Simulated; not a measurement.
EuS (rock salt, Fm-3m) under volume change, PBEsol in a plane-wave PAW code, scaled uniformly.

```
V (Å³/atom)  E − E(relaxed) (meV/atom)  P (GPa)
-----------  -------------------------  -------
21.341                            42.7     7.16
22.045                             [?]      [?]
22.748                             4.1     1.94
23.452                             0.0     0.00
24.155                             3.6    -1.61
24.859                             [?]      [?]
25.563                            29.8    -4.23
```

Question: Some entries are withheld; supply them.

Answer: 
- 22.045, E − E(relaxed) (meV/atom): 17.7
- 22.045, P (GPa): 4.32
- 24.859, E − E(relaxed) (meV/atom): 13.8
- 24.859, P (GPa): -3.01

Question: What does a third-order Birch–Murnaghan fit give for V₀, B₀ and B′?

Answer: V₀ = 23.45 Å³/atom, B₀ = 60.1 GPa, B′ = 4.9.

Symmetry was held in the PBEsol relaxation. Magnetic state: ferromagnetic, chosen from 3 collinear starts compared on coarse meshes (ties went to the first, and starts can fall back to one state), not a proven ground state. Caveat: open 4f shells can settle in a state that is not the lowest. No Hubbard U is applied, and EuS comes out metallic here (6.91 μB per cell at the relaxed volume), whereas the real compound is a ferromagnetic semiconductor; V₀ and B₀ belong to this metallic state. Spin–orbit coupling is left out wherever it is not named.

Potentials: the later of the program's two PAW sets.
